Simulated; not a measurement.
Phonons of a relaxed structure of Sb by density-functional perturbation theory (low response-accuracy setting, no LO–TO term) at Γ and zone-boundary points with q components 0 or ½ of the primitive reciprocal vectors. All values below come from PBEsol (plane waves to 420 eV, PAW, scalar-relativistic). Γ-centred k-mesh 14×14×14, Fermi–Dirac smearing 0.05 eV. The values are rounded to 5 cm⁻¹; in metals and narrow-gap cells they move by 10 % and more with mesh and smearing.

```
CELL_PARAMETERS angstrom
      3.74333    -2.16010     0.00000
      3.74333     2.16010     0.00000
     -2.49839     0.00000     3.68565
ATOMIC_POSITIONS crystal
  Sb 0.26392 0.26392 0.29234
  Sb 0.73608 0.73608 0.70766
```

Space group R-3m (No. 166), AFLOW prototype A_hR2_166_c (A7, as in As).

```tsv
q	wavenumbers (cm⁻¹; i marks imaginary)
Γ	0 (×3), 90 (×2), 140
(½, 0, 0)	75, 90 (×2), 140 (×2), 155
(½, ½, 0)	45, 50, 60, 115, 125, 135
(0, 0, ½)	65 (×2), 85, 145 (×2), 160
```

No instability shows at these points (nothing beyond 15i cm⁻¹, the threshold used here). Other wavevectors were not sampled, so this does not prove stability.

No spin polarisation in the result.
